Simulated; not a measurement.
# antiNiAs-structured AcP

Computed with an electronic-structure code (plane waves, PAW, 600 eV cutoff): PBEsol, scalar-relativistic, no spin polarisation, 8×8×4 k-mesh, Gaussian smearing of 0.05 eV. The datasets are the program's generated set soft_2.

```
Ac P
1.0
     4.27533    0.00000    0.00000
    -2.13767    3.70255    0.00000
     0.00000    0.00000    7.46529
Ac P
2 2
Direct
  0.33333 0.66667 0.25000
  0.66667 0.33333 0.75000
  0.00000 0.00000 0.00000
  0.00000 0.00000 0.50000
```

The cell came from substitution into a structure type; whether the compound takes it is for experiment to say.

Cell and atoms are those of this level's equilibrium.

Path: Γ–M–K–Γ–A–L–H–A | L–M | H–K, with Γ = (0.000, 0.000, 0.000), M = (0.500, 0.000, 0.000), K = (0.333, 0.333, 0.000), A = (0.000, 0.000, 0.500), L = (0.500, 0.000, 0.500), H = (0.333, 0.333, 0.500) in reciprocal vectors of the calculation's cell.

Q: Is it a metal or an insulator, and if it has a gap, where are the band edges on this path?

A: A metal: bands cross the Fermi level.

Levels between -5 and 3 eV from the Fermi level at the path's named points:
```tsv
point	below E_F (eV)	above E_F (eV)
Γ	-3.99 -1.40 -1.40 -0.96 -0.96	0.26 0.86 1.45 1.72 1.72 2.35 2.41 2.41
M	-3.64 -1.95 -1.91 -1.77 -0.44 -0.14 -0.03	2.25
K	-2.15 -2.15 -2.03 -1.96 -1.96 -0.69	1.54 1.54
A	-2.36 -2.36 -1.27 -1.27 -1.27 -1.27	2.29 2.29 2.83 2.83
L	-2.42 -2.42 -1.94 -1.94 -1.26 -1.26	1.30 1.30
H	-3.03 -3.03 -1.60 -1.60 -0.74 -0.74	1.85 1.85 2.76 2.76
```

Formal charges Ac³⁺, P³⁻ balance and leave closed shells on every ion, yet the run finds no gap: the anions' valence bands overlap the cations' empty bands by 0.3 eV on the mesh. Semilocal functionals make gaps too small, by up to about 1 eV in such compounds, so the real crystal may have a narrow gap or be a semimetal.

Spin–orbit coupling, which matters for such heavy elements, is left out.

Timing: a run of the PBEsol single point behind this (4 atoms in its input) took 36 s of wall time on 4 threads (processor not recorded). The program was a development build.
